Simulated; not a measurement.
# AlFe₃Te₂ as a free-standing sheet: computed properties

AlFe3Te2:
```
CELL_PARAMETERS angstrom
      4.06901     0.00000     0.00000
     -2.03451     3.52387     0.00000
      0.00000     0.00000    36.00000
ATOMIC_POSITIONS crystal
  Fe 0.00000 0.00000 0.53336
  Fe 0.00000 0.00000 0.46664
  Fe 0.33333 0.66667 0.50000
  Al 0.66667 0.33333 0.50000
  Te 0.33333 0.66667 0.57002
  Te 0.33333 0.66667 0.42998
```
The run is spin-polarised; directions of the spins, atom by atom: ↑ ↑ ↑ 0 0 0.
The layer is periodic in x and y and isolated along z.

Method: plane-wave PAW PBE. Lattice and atoms are relaxed at this level; other levels are named.

Structure:

| Quantity | Result |
|---|---|
| In-plane lattice | a = 4.069 Å |
| Distance between the outermost nuclei | 5.04 Å |

Electronic structure:

| Item | Value |
|---|---|
| Electronic character | metallic |
| Work function | 4.32 eV |

Magnetism:

| Item | Value |
|---|---|
| Magnetic order | ferromagnetic |
| Net moment | 0.98 μB per atom |

Space group P-6m2 (Fe3GeTe2-type). The layer was typed in or built on a layer type; whether it exists free-standing was not checked. The PBE relaxation kept the symmetry of its start; its stability against distortions is not shown here. Magnetic state: ferromagnetic, chosen from 2 collinear starts compared on coarse meshes (ties went to the first, and starts can fall back to one state), not a proven ground state. No Hubbard U is applied. Scalar-relativistic: spin–orbit coupling is off unless named, which matters more the heavier the elements.

Potentials: the later of the program's two PAW sets.
